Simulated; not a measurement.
Input, command and steps of a relaxation.

```yaml
crystal:
  lattice:
    - [-2.01154192, 2.01154192, 6.24677728]
    - [2.01154192, -2.01154192, 6.24677728]
    - [2.01154192, 2.01154192, -6.24677728]
  atoms:
    - { symbol: K, position: [0.0, 0.0, 0.0] }
    - { symbol: P, position: [0.33872204, 0.33872204, 0.0] }
    - { symbol: P, position: [0.66127796, 0.66127796, 0.0] }
    - { symbol: Ru, position: [0.75, 0.25, 0.5] }
    - { symbol: Ru, position: [0.25, 0.75, 0.5] }
basis:
  ecutwfc: 420
kpoints:
  mp_grid: { grid: [12, 12, 12] }
hamiltonian:
  xc: pbe
scf:
  occupations: { method: gaussian, width: 0.1 }
output:
  forces: true
  stress: true
  eigenvalues: true
relax:
  adjacent_minimum: "off"
  f_tol: 0.01
  max_steps: 40
```

```bash
dft run input.yaml --threads 2 --pin off --max-ram 5120MiB --backend cpu --events-out ev --progress --plain --runs-dir out
```

Method: DFT PBE, scalar-relativistic, plane waves, PAW.

Of 4 frames 3 are shown, positions in Å and forces in eV/Å; the SCF threshold varies from step to step.

```xyz
5
Lattice="-2.0115 2.0115 6.2468 2.0115 -2.0115 6.2468 2.0115 2.0115 -6.2468" Properties=species:S:1:pos:R:3:forces:R:3 pbc="T T T" step=1 free_energy_over_end_meV_per_atom=1.71
K     0.0000    0.0000    0.0000    0.0000    0.0000    0.0000
P     0.0000    0.0000    4.2318    0.0000    0.0000    0.3355
P     0.0000    0.0000    8.2617    0.0000    0.0000   -0.3355
Ru    0.0000    2.0115    3.1234    0.0000    0.0000    0.0000
Ru    2.0115    0.0000    3.1234    0.0000    0.0000    0.0000
5
Lattice="-2.0115 2.0115 6.2468 2.0115 -2.0115 6.2468 2.0115 2.0115 -6.2468" Properties=species:S:1:pos:R:3:forces:R:3 pbc="T T T" step=2 free_energy_over_end_meV_per_atom=0.10
K     0.0000    0.0000    0.0000    0.0000    0.0000    0.0000
P     0.0000    0.0000    4.2514    0.0000    0.0000    0.0791
P     0.0000    0.0000    8.2422    0.0000    0.0000   -0.0791
Ru    0.0000    2.0115    3.1234    0.0000    0.0000    0.0000
Ru    2.0115    0.0000    3.1234    0.0000    0.0000    0.0000
5
Lattice="-2.0115 2.0115 6.2468 2.0115 -2.0115 6.2468 2.0115 2.0115 -6.2468" Properties=species:S:1:pos:R:3:forces:R:3 pbc="T T T" step=4 free_energy_over_end_meV_per_atom=0.00
K     0.0000    0.0000    0.0000    0.0000    0.0000    0.0000
P     0.0000    0.0000    4.2574    0.0000    0.0000    0.0009
P     0.0000    0.0000    8.2361    0.0000    0.0000   -0.0009
Ru    0.0000    2.0115    3.1234    0.0000    0.0000    0.0000
Ru    2.0115    0.0000    3.1234    0.0000    0.0000    0.0000
```

Time: 52 s on 2 threads of Arm Neoverse V1, with other jobs on the host, peak memory 0.65 GiB.